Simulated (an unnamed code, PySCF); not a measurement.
Question: Name substances whose values fall in all of these windows: highest occupied level -8.3 to -6 eV (CAM-B3LYP/def2-TZVPD, PySCF); atomisation energy De 140 to 170 kJ/mol (CCSD(T)/CBS(def2-TZVPPD,def2-QZVPPD), the unnamed code); orbital gap 3.8 to 6.3 eV (CAM-B3LYP/def2-TZVPD, PySCF).

Answer: This is not unique; one that fits is 

```tsv
substance	highest occupied level	atomisation energy De	orbital gap	conditions
Ag2 (SMILES [Ag][Ag])	-6.69 eV	156.4 kJ/mol	5.06 eV	gas phase, geometry PBE0-D3(BJ)/def2-TZVPD; geometry B3LYP-D3(BJ)/def2-TZVP (unnamed code). Frozen core, no spin-orbit coupling
```

Stability and synthesis are not judged here.
